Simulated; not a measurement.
MnPd:
```xyz
4
Lattice="3.8852 0.0000 0.0000 0.0000 3.8852 0.0000 0.0000 0.0000 3.6679" Properties=species:S:1:pos:R:3 pbc="T T T"
Mn     0.0000     0.0000     0.0000
Pd     1.9426     0.0000     1.8339
Mn     1.9426     1.9426     0.0000
Pd     0.0000     1.9426     1.8339
```
The run is spin-polarised; directions of the spins, atom by atom: ↑ 0 ↓ 0.

Relaxed with PBEsol.

Question: Give the Bader charges and basin volumes of the independent atoms, DFT-PBEsol with PAW potentials.

Answer: 

```json
[
 {"atom": "Mn1", "Bader charge (e)": "+0.65", "Bader volume (Å³)": "11.2"},
 {"atom": "Pd2", "Bader charge (e)": "-0.65", "Bader volume (Å³)": "16.5"}
]
```

Space group P4/mmm (L1₀ or tetragonal B2). Its axis ratio c/a = 1.34 departs by over 6 % from that of the usual cell of this phase: another minimum, or an error of the functional. The PBEsol relaxation kept the symmetry of its start, as lowered by the spin order; whether a distortion lowers the energy is not shown. Magnetic state: antiferromagnetic, chosen from 5 collinear starts compared on coarse meshes (ties went to the first, and starts can fall back to one state), not a proven ground state.

Potentials: the later of the program's two PAW sets.
